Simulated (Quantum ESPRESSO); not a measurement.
```xyz
10
Lattice="4.1935 -4.0417 0.0000 4.1935 4.0417 0.0000 -3.8183 0.0000 5.6472" Properties=species:S:1:pos:R:3 pbc="T T T"
Li    -2.0484     0.0000     4.8302
Li     6.6172     0.0000     0.8170
Li     0.0149    -2.6137     4.3733
Li     4.5539     2.6137     1.2739
Li     4.5539    -2.6137     1.2739
Li     0.0149     2.6137     4.3733
Br     2.2844    -2.1615     2.8236
Br     2.2844     2.1615     2.8236
Br     4.1935     0.0000     0.0000
N      0.0000     0.0000     0.0000
```
The cell comes from the Materials Project (a computed structure). It is Li6Br3N in C2/m; whether this form has been observed was not checked. Stability against distortions was not tested. Forces on the atoms reach 0.11 eV/Å at this level.

A lattice sum over point charges, one formal value an element (Li +1, Br -1, N -3), with no Sternheimer factor, costs far less than a self-consistent run. Taken along the main axis of each site's self-consistent tensor, it gives:

```json
[
 {"site": "Li1 (atoms 1, 2)", "V along that axis, point charges (a.u.)": "-0.098"},
 {"site": "Li2 (atoms 3, 4, 5, 6)", "V along that axis, point charges (a.u.)": "-0.097"},
 {"site": "Br1 (atoms 7, 8)", "V along that axis, point charges (a.u.)": "-0.015"},
 {"site": "Br2 (atom 9)", "V along that axis, point charges (a.u.)": "-0.021"},
 {"site": "N (atom 10)", "V along that axis, point charges (a.u.)": "0.012"}
]
```

How do the values of PBE PAW (JTH datasets; density from pw.x of a modified build of Quantum ESPRESSO, gradients reconstructed from it by a script) compare?


```
site  Vzz, PAW (a.u.)  PAW over point charges
----  ---------------  ----------------------
Li1            -0.045                     0.5
Li2            -0.045                     0.5
Br1            -0.977                      64
Br2            -1.313                      61
N              -0.070                    -6.0
```
Along that axis the sign differs on N.  Cores are frozen. Against all-electron runs on small test molecules, this scheme's |Vzz| missed by +6 % on Li, −5 % on Br, under 1 % on N.
